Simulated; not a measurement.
# How the vibrations of Ni2H change with volume

These are results of an electronic-structure code, DFT LDA, scalar-relativistic, plane waves, PAW, not measurements. Settings: 420 eV plane-wave cutoff, Γ-centred 18×18×10 mesh, Fermi-Dirac smearing of 0.15 eV. No spin polarisation. Phonons by linear response, acoustic sum rule imposed.

The cell, relaxed at this level:
```
Ni H
1.0
     2.49090    0.00000    0.00000
    -1.24545    2.15718    0.00000
     0.00000    0.00000    4.11769
Ni H
2 1
Direct
  0.66667 0.33333 0.76845
  0.33333 0.66667 0.28755
  0.00000 0.00000 0.02800
```

In a metal, frequencies depend on the k mesh and the smearing, soft modes most. Spin polarisation was left out, and a magnetic state may lie lower.

Cells at 0.98 and 1.02 times the equilibrium volume were relaxed in shape and atoms as far as symmetry leaves them free; γ = −d ln ν / d ln V, modes matched by rank.

(1) Give the optical frequencies at Γ (cm⁻¹) at the three volumes and the mode Grüneisen parameters.

(2) What pressures hold the two strained cells, and what bulk modulus follows?

Answers

(1)
| 0.98 V | V | 1.02 V | γ | degeneracy |
| --- | --- | --- | --- | --- |
| 147 | 142 | 137 | 1.88 | 2 |
| 320 | 306 | 292 | 2.23 | 1 |
| 820 | 785 | 751 | 2.20 | 2 |
| 847 | 806 | 765 | 2.53 | 1 |

(2) 5.16 GPa at 0.98 V and -4.59 GPa at 1.02 V, so B = −dP/d ln V ≈ 244 GPa.

Wall times, where recorded: LDA cell relaxation (3 atoms), 36 s; LDA fixed-volume relaxation (2 runs, 3 atoms), 35 to 37 s each; LDA phonon run (3 runs), 3.2 to 5 min each. They ran on one thread of Arm Neoverse V2 or Intel Xeon 6975P-C (Granite Rapids). The times give a sense of scale, and aren't a controlled comparison. The hosts were shared, and the program was a development build.
